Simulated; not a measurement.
NaCl (CsCl type, Pm-3m) at seven volumes, HSE06 in a plane-wave PAW code, scaled uniformly. One row is withheld.

```json
[
 {"V (Å³/atom)": "19.210", "P (GPa)": "?", "gap on the k-mesh (eV)": "?"},
 {"V (Å³/atom)": "19.843", "P (GPa)": "1.94", "gap on the k-mesh (eV)": "5.59"},
 {"V (Å³/atom)": "20.476", "P (GPa)": "0.89", "gap on the k-mesh (eV)": "5.47"},
 {"V (Å³/atom)": "21.110", "P (GPa)": "0.00", "gap on the k-mesh (eV)": "5.36"},
 {"V (Å³/atom)": "21.743", "P (GPa)": "-0.74", "gap on the k-mesh (eV)": "5.25"},
 {"V (Å³/atom)": "22.376", "P (GPa)": "-1.37", "gap on the k-mesh (eV)": "5.15"},
 {"V (Å³/atom)": "23.009", "P (GPa)": "-1.91", "gap on the k-mesh (eV)": "5.06"}
]
```

Fit the shown pressures and predict the withheld one.

P = (3/2)B₀(x^(7/2) − x^(5/2))[1 + (3/4)(B′ − 4)(x − 1)] with x = (V₀/V)^(2/3). Least squares on the six rows gives V₀ = 21.113 Å³/atom, B₀ = 27.1 GPa, B′ = 4.63. At V = 19.210, x = 1.0650 and P = 3.19 GPa. The run itself gave 3.19 GPa.

Do the same for the gap.

A parabola in y = ln(V/V₀) gives E_g = 5.36 + (-3.6)y + (2)y² eV; at y = -0.0945 that is 5.72 eV. The run gave 5.73 eV.

This is a known high-pressure phase of the composition, computed here at zero pressure and temperature. Symmetry was held in the HSE06 relaxation; whether a distortion lowers the energy is not shown.

Potentials: the earlier of the program's two PAW sets. The files were generated under PBE; for other functionals the program regenerates the frozen cores, and for LDA and PBEsol the local potential too.
